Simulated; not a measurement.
AlN:
```yaml
crystal:
  lattice:
    - [0.00000, 2.02226, 2.02226]
    - [2.02226, 0.00000, 2.02226]
    - [2.02226, 2.02226, 0.00000]
  atoms:
    - { symbol: Al, position: [0.50000, 0.50000, 0.50000] }
    - { symbol: N, position: [0.00000, 0.00000, 0.00000] }
```

Relaxed with PBEsol. Special points in fractions of this cell's reciprocal vectors: Γ (0.000, 0.000, 0.000); X (0.500, 0.000, 0.500); U (0.625, 0.250, 0.625); K (0.375, 0.375, 0.750); L (0.500, 0.500, 0.500); W (0.500, 0.250, 0.750).

Task: List the band energies nearest the valence-band maximum at these points for PBEsol (plane waves, PAW).

Result: In eV from the valence-band maximum; about four levels below and three above (degenerate sets whole), none deeper than 8.9 eV; … stands for higher levels left out; points with the same levels are listed once.

```csv
k,below,above
Γ,0.00 0.00 0.00,5.64 …
X,-7.43 -2.82 -2.82,4.55 5.13 13.97
U,-6.57 -5.50 -2.31,5.77 9.16 12.70
L,-8.35 -1.09 -1.09,6.04 10.90 10.90
W,-5.75 -5.75 -3.94,8.05 10.59 10.59
```

Space group Fm-3m (rock salt). This is a known high-pressure phase of the composition, computed here at zero pressure and temperature. The PBEsol relaxation kept the symmetry of its start; phonons on a q-mesh show no instability. The volume moved by -16 % from the start of the relaxation.

Potentials: the earlier of the program's two PAW sets. The files were generated under PBE; for other functionals the program regenerates the frozen cores, and for LDA and PBEsol the local potential too.
